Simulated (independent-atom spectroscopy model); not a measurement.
# Data sheet for Ni₂P₂O₇ from an independent-atom model

Density 4.283 g/cm³ (from a DFT-relaxed cell); formula mass 291 g/mol; mass fractions Ni 40.3 %, P 21.3 %, O 38.4 %.

**Photoelectron survey.** Peak areas are calculated for a homogeneous solid (computed cross sections, dipole angular factors, TPP-2M paths, tabulated binding energies of the elements, no chemical shifts). The TPP-2M gap parameter is set to 0, which shortens the paths if the solid is an insulator. The tabulated P 2p energy lies about 5 eV above that of elemental phosphorus, near the values of phosphates. Listed are full shells bound by more than 14 eV, with kinetic energy above 150 eV and area above 1 % of the strongest (a doublet is listed only if both partners pass the cuts on binding and kinetic energy, and then whole if its stronger partner passes 1 %); Auger lines and the 2s levels of N, O and F are left out, and shallow levels are bands in real solids.

Conditions: photon energy 1253.6 eV, 54.7° between source and analyser.

```
binding energy (eV)  assignment  relative intensity
               16.2        P 3s                 1.5
               66.2    Ni 3p3/2                19.7
               68.0    Ni 3p1/2                10.2
              110.8       Ni 3s                10.7
              135.3     P 2p3/2                11.6
              136.2     P 2p1/2                 5.9
              189.3        P 2s                14.2
              532.0        O 1s               100.0
              852.7    Ni 2p3/2                90.6
              870.0    Ni 2p1/2                45.3
             1008.6       Ni 2s                20.9
```

**Electron mean free paths.** Calculated: TPP-2M for λ, Dirac partial waves of free atoms for elastic scattering, and the effective attenuation length L = λ(1 − 0.738 ω), ω being the single-scattering albedo. The TPP-2M gap parameter is set to 0, which shortens the paths if the solid is an insulator. Both formulas are extrapolated above 2 keV.

TPP-2M valence count per formula unit: 72; free-electron plasmon energy 29.6 eV.

| energy (eV) | inelastic λ (nm) | elastic (nm) | transport (nm) | albedo | attenuation length (nm) |
| --- | --- | --- | --- | --- | --- |
| 100 | 0.600 | 0.309 | 0.568 | 0.514 | 0.372 |
| 169 | 0.708 | 0.401 | 0.932 | 0.432 | 0.482 |
| 300 | 0.956 | 0.542 | 1.69 | 0.361 | 0.702 |
| 700 | 1.69 | 0.908 | 5.02 | 0.251 | 1.37 |
| 1400 | 2.85 | 1.45 | 13.7 | 0.172 | 2.49 |
| 2000 | 3.77 | 1.87 | 23.5 | 0.138 | 3.39 |
| 2510 | 4.53 | 2.21 | 33.6 | 0.119 | 4.13 |
| 3000 | 5.24 | 2.53 | 44.4 | 0.105 | 4.83 |

**Electron-excited X-ray lines.** Calculated thin-foil intensities (RBEB ionisation, xraylib yields and rates) for an ideal detector. Only a fixed set of main lines is modelled (Kα, Kβ; from Sc Lℓ, Lη, Lα, Lβ1-4,6,15, Lγ1-3; from Gd Mα and Mβ, which are rough), and Siegbahn partners within 80 eV are merged at their weighted mean. Lines under 0.5 % are left out.

Conditions: 120 keV beam, spectrum up to 20 keV.

```
energy (keV)  assignment  relative intensity
       0.525     O Kα1,2               100.0
       0.743       Ni Lℓ                 3.7
       0.760       Ni Lη                0.95
       0.851    Ni Lα1,2                50.3
       0.868      Ni Lβ1                13.8
       0.940    Ni Lβ3,4                 2.7
       2.010     P Kα1,2                48.5
       2.136     P Kβ1,3                 2.2
       7.472    Ni Kα1,2                49.1
       8.265    Ni Kβ1,3                 6.7
```

**X-ray optical constants.** With n = 1 − δ + iβ, δ and β are computed by summing Henke factors over the formula unit; they are rough near edges. The attenuation length counts photoabsorption alone, and no critical angle is given where β exceeds 0.3 δ.

| hν (eV) | δ | β | attenuation length (μm) | critical angle (°) |
| --- | --- | --- | --- | --- |
| 59.2 | 8.613e-02 | 6.373e-02 | 0.0262 | – |
| 91.84 | 4.554e-02 | 2.908e-02 | 0.0369 | – |
| 96.5 | 4.205e-02 | 2.590e-02 | 0.0395 | – |
| 929.7 | 8.293e-04 | 3.362e-04 | 0.316 | – |
| 1230 | 5.488e-04 | 1.378e-04 | 0.582 | 1.90 |
| 1253.6 | 5.304e-04 | 1.289e-04 | 0.611 | 1.87 |
| 1486.7 | 3.852e-04 | 7.059e-05 | 0.940 | 1.59 |
| 2984.3 | 9.806e-05 | 8.727e-06 | 3.79 | 0.802 |
| 2990 | 9.769e-05 | 8.666e-06 | 3.81 | 0.801 |
| 8047.8 | 1.291e-05 | 2.033e-07 | 60.3 | 0.291 |
| 22162.9 | 1.775e-06 | 1.980e-08 | 225 | 0.108 |

The total electron density is 1.26 per Å³.
